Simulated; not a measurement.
Relaxed TaS₂ (CdI2 type):

```
TaS2
1.0
    3.32882     0.00000     0.00000
   -1.66441     2.88285     0.00000
    0.00000     0.00000     5.78549
Ta S
1 2
Cartesian
  0.00000   0.00000   0.00000
  0.00000   1.92190   1.54475
  1.66441   0.96095   4.24074
```

Scan: atom 3 (S, nearest neighbour Ta at 2.466 Å; its periodic images, 3.3 Å or more away, move with it) is displaced along Cartesian z, direction (0.000, 0.000, 1.000) in Cartesian axes, by s. The other atoms stay.

Level of theory: PBE-D3(BJ) (plane waves to 420 eV, PAW, scalar-relativistic). k mesh 13×13×7 (Γ-centred), Fermi-Dirac smearing 0.05 eV. The energy includes the smearing's −TS. With partly filled bands, energies and forces of such displacements shift with the k mesh and the smearing. Spin-orbit coupling is left out, though Ta is heavy. TaS2 is run without spin polarisation. TaS2 was relaxed with its symmetry unable to fall. The zero of ΔE is the undisplaced structure. The last digit holds for this mesh only.

```tsv
s (Å)	ΔE (meV/cell)
-0.490	1288.1
-0.392	884.1
-0.294	530.7
-0.196	250.0
-0.098	65.7
0.000	0.0
0.098	72.4
0.196	298.9
0.294	692.3
0.392	1259.3
0.490	1995.0
```

Question: What force constant k = d²E/ds² at s = 0 does the table give?

Answer: 14 eV/Å². It is the second difference of the nearest points, corrected with the next pair.

Question: With k = 14.41 eV/Å² from the forces, is the well harmonic out to s = 0.490 Å?

Answer: ½ks² = 1729 meV/cell against the computed 1995 meV/cell, so the well is stiffer than harmonic there.

(For displaced atoms, the force is minus the slope of the energy, and its curvature is a force constant, which sets phonon frequencies.)
